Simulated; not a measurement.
A geometry of FeNi away from equilibrium: step 20 of the relaxation of a generated trial cell of FeNi in the AFLOW prototype AB_oP4_59_a_b (as in CuTe). Computed with PBEsol (plane waves to 420 eV, PAW, scalar-relativistic). Γ-centred k-mesh 13×10×6 on the run's cell (coarser than for final values), Fermi–Dirac smearing 0.05 eV.

```xyz
4
Lattice="2.4419 0.0000 0.0000 0.0000 3.9200 0.0000 0.0000 0.0000 4.4285" Properties=species:S:1:pos:R:3:forces:R:3 pbc="T T T" free_energy=-20507.473 pressure_GPa=4.5
Fe     0.0000     0.0000     0.4561    0.0000    0.0000   -0.0006
Fe     1.2209     1.9600     3.9723    0.0000    0.0000    0.0006
Ni     0.0000     1.9600     1.8070    0.0000    0.0000   -0.0025
Ni     1.2209     0.0000     2.6214    0.0000    0.0000    0.0025
```

Positions in Å, forces in eV/Å, free energy of the cell in eV (comparable only within this code, potentials and settings). Largest force: all forces are below 0.005 eV/Å; the geometry lies 0.01 eV/atom above the end of its relaxation.

Spin-polarised start, with parallel moments on Fe, Ni.

Spin state reached: ferromagnetic (net 1.56 μB/atom), from parallel starting moments; other spin orders were not run from this start.

The run could not lose the symmetry of its start, so the end can be a saddle point.

The end of the path is a generated cell of FeNi: the first start was made by placing the elements on the sites of a structure type, and the end was not matched to a known phase here, so it may be hypothetical.
